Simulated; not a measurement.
HfN:
```yaml
crystal:
  lattice:
    - [4.38234, 0.00000, 0.00000]
    - [0.00000, 4.38234, 0.00000]
    - [0.00000, 0.00000, 4.38234]
  atoms:
    - { symbol: Hf, position: [0.00000, 0.50000, 0.50000] }
    - { symbol: Hf, position: [0.50000, 0.00000, 0.50000] }
    - { symbol: Hf, position: [0.50000, 0.50000, 0.00000] }
    - { symbol: N, position: [0.50000, 0.00000, 0.00000] }
    - { symbol: N, position: [0.00000, 0.50000, 0.00000] }
    - { symbol: N, position: [0.00000, 0.00000, 0.50000] }
```

Relaxed with PBEsol. Special points in fractions of this cell's reciprocal vectors: Γ (0.000, 0.000, 0.000); X (0.000, 0.500, 0.000); M (0.500, 0.500, 0.000); R (0.500, 0.500, 0.500).

List the band energies nearest the Fermi level at these points for PBEsol with spin–orbit coupling in a plane-wave PAW code.

In eV from the Fermi level; about four levels below and three above (degenerate sets whole), none deeper than 8.9 eV; points with the same levels are listed once.

| k | below | above |
|---|---|---|
| Γ | -0.88 -0.88 -0.88 -0.88 -0.59 -0.59 | 0.06 0.06 0.06 0.06 |
| X | -0.83 -0.83 -0.65 -0.65 | 1.33 1.33 1.63 1.63 |
| M | -1.32 -1.32 -0.17 -0.17 | 0.43 0.43 0.54 0.54 |
| R | -0.10 -0.10 -0.10 -0.10 | 0.11 0.11 0.66 0.66 |

Space group Pm-3m. The start of the workflow was typed in or built on a structure type; neither database checked (COD, Materials Project) lists it. It is not the phase usual at ambient conditions (space group No. 225). Symmetry was held in the PBEsol relaxation; its stability against distortions is not shown here. No spin polarisation was allowed. With an odd number of electrons in the cell and no spin polarisation, the count alone makes it a metal.

Potentials: the earlier of the program's two PAW sets. The files were generated under PBE; for other functionals the program regenerates the frozen cores, and for LDA and PBEsol the local potential too.
